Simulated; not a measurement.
O: computed property card

O:
```yaml
crystal:
  lattice:
    - [-2.30995, 2.30995, 4.77154]
    - [2.30995, -2.30995, 4.77154]
    - [2.30995, 2.30995, -4.77154]
  atoms:
    - { symbol: O, position: [0.50000, 0.62980, 0.12980] }
    - { symbol: O, position: [0.37980, 0.75000, 0.62980] }
    - { symbol: O, position: [0.50000, 0.37020, 0.87020] }
    - { symbol: O, position: [0.12020, 0.75000, 0.37020] }
    - { symbol: O, position: [0.00000, 0.12980, 0.12980] }
    - { symbol: O, position: [0.87980, 0.25000, 0.62980] }
    - { symbol: O, position: [0.00000, 0.87020, 0.87020] }
    - { symbol: O, position: [0.62020, 0.25000, 0.37020] }
```

Space group P4_2/mnm (No. 136); conventional cell a = b = 3.267 Å, c = 4.772 Å, α = β = γ = 90.00°.

Method: plane-wave PAW LDA. The cell and atoms are relaxed at this level. Other levels are named where they apply.

### Cell and energy

```
Property             Result
---------------  ----------
Volume per atom    12.73 Å³
Density          2.09 g/cm³
```

### Electronic structure

```
Property                                                                                  Value
----------------------------------------  -----------------------------------------------------
Band gap                                                                     1.35 eV (indirect)
Valence-band maximum                       off the standard path, at k = (0.229, -0.240, 0.240)
Conduction-band minimum                   off the standard path, at k = (-0.010, -0.010, 0.448)
Smallest direct gap on the standard path                                                1.41 eV
```

### Magnetism

```
Item                                                    Value
----------------------------------------  -------------------
Magnetic order                              antiferromagnetic
Net moment                                   0.00 μB per atom
```

The workflow started from a Materials Project entry (that database holds measured and hypothetical structures alike); the Crystallography Open Database copy checked does not list it. It is not the usual solid phase (space group No. 12). The LDA relaxation kept the symmetry of its start, as lowered by the spin order; whether a distortion lowers the energy is not shown. Magnetic state: the run started spin-polarised and ended antiferromagnetic in a doubled cell, q = (1 1 1)/2, an order chosen from 5 collinear starts compared on coarse meshes (ties went to the first, and starts can fall back to one state), not a proven ground state. The substance is a gas or liquid at ambient conditions. No Hubbard U is applied. A crystal of weakly bound molecules computed without a dispersion correction: the cell and the soft elastic constants depend strongly on that. Point labels and valley counts follow the cell and symmetry of the run, lower than the named group.

Potentials: the later of the program's two PAW sets.
